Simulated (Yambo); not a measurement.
Given:

```
CELL_PARAMETERS angstrom
      3.22006     0.00000     0.00000
     -1.61003     2.78866     0.00000
      0.00000     0.00000    12.46670
ATOMIC_POSITIONS crystal
  S  0.33333 0.66667 0.38606
  S  0.66667 0.33333 0.61394
  Se 0.66667 0.33333 0.87333
  Se 0.33333 0.66667 0.12667
  Mo 0.00000 0.00000 0.26354
  Mo 0.00000 0.00000 0.73646
```

Workflow: PBE (stringent potentials; Quantum ESPRESSO, PseudoDojo norm-conserving, 104 Ry, no spin-orbit coupling), then G0W0 in Yambo (6×6×1 Γ-centred k mesh, bands 21 to 116 and a 6 Ry block in the screening, 116 bands in G with the Bruneval-Gonze terminator, plasmon pole fitted at 27.2 eV).

Task: Give the PBE and G0W0 gaps between the band edges found on this mesh, and say where the edges lie.

Result: Edges: Γ → (0.167, 0.167, 0). PBE: 0.59 eV; G0W0: 0.96 eV. Convergence of the G0W0 settings was not tested. Spin-orbit splittings are left out.

Geometry relaxed with PBE+D3(BJ).

The structure is a Materials Project entry; no match was found in the copy of COD used, and its stability was not checked.
